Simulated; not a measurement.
TeMo (rock salt), relaxed with r²SCAN (plane waves, PAW): a = b = c = 5.549 Å, α = β = γ = 90.00°.

- ΔH_f (eV/atom) = 0.92
- B₀ by P(V) fit (GPa) = 118

The same phase is relaxed and computed with PBEsol in the same code. What are the cell and these values now?

a = b = c = 5.489 Å, α = β = γ = 90.00°.

- ΔH_f (eV/atom): 0.88
- B₀ by P(V) fit (GPa): 129

Typed or built starts, not in the databases checked: TeMo, rock salt. Unstable at this level: TeMo, rock salt with r²SCAN; TeMo, rock salt with PBEsol. All cells were relaxed under the symmetry of their starts (and spin orders); stability against distortions was not tested throughout. Rows with no word on spin ran without spin polarisation. Scalar-relativistic: spin–orbit coupling is off unless named, which matters more the heavier the elements.

Potentials: the earlier of the program's two PAW sets. The files were generated under PBE; for other functionals the program regenerates the frozen cores, and for LDA and PBEsol the local potential too.

The program is a plane-wave DFT code.

Formation energies count from the lowest solids of the elements computed at the same level, not from gases.
